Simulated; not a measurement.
Bi2Se3:
```cif
data_Bi6Se9
_chemical_formula_sum 'Bi6 Se9'
_space_group_name_H-M_alt 'R-3m :H'
_space_group_IT_number 166
_space_group_name_Hall '-R 3 2"'
_cell_length_a 4.14920
_cell_length_b 4.14920
_cell_length_c 29.47068
_cell_angle_alpha 90.000
_cell_angle_beta 90.000
_cell_angle_gamma 120.000
loop_
_atom_site_label
_atom_site_type_symbol
_atom_site_symmetry_multiplicity
_atom_site_Wyckoff_symbol
_atom_site_fract_x
_atom_site_fract_y
_atom_site_fract_z
_atom_site_occupancy
Bi1 Bi 6 c 0.00000 0.00000 0.39900 1
Se1 Se 3 a 0.00000 0.00000 0.00000 1
Se2 Se 6 c 0.00000 0.00000 0.21510 1
```
(The calculation used a cell of 5 atoms; values per cell refer to that cell.)

Relaxed at zero pressure with r²SCAN+D4 in a plane-wave PAW code.

Task: The volume is raised by 9 % and shape and atoms relax at that volume. What pressure results, and how do the axes share the change?

Result: -1.1 GPa; a 0.6 %, b 0.6 %, c 7.7 %; the energy rises by 12 meV/atom.

Task: The gap sampled on the k-mesh is 0.68 eV before. And after?

Result: 1.06 eV.

Task: Give the new structure.

Result: 
Space group R-3m, hexagonal axes (No. 166); a = b = 4.1740 Å, c = 31.7418 Å, α = β = 90.00°, γ = 120.00°

```json
[
 {"atom": "Bi", "site": "6c", "symmetry": "3m", "x": "0.0000", "y": "0.0000", "z": "0.3947"},
 {"atom": "Se", "site": "3a", "symmetry": "-3m", "x": "0.0000", "y": "0.0000", "z": "0.0000"},
 {"atom": "Se", "site": "6c", "symmetry": "3m", "x": "0.0000", "y": "0.0000", "z": "0.2233"}
]
```

The phase is kept; no other phase was compared at this pressure.

The cell was relaxed with r²SCAN+D4 under the symmetry of its start. Spin–orbit coupling is left out wherever it is not named.

Potentials: the earlier of the program's two PAW sets. The files were generated under PBE; for other functionals the program regenerates the frozen cores, and for LDA and PBEsol the local potential too.
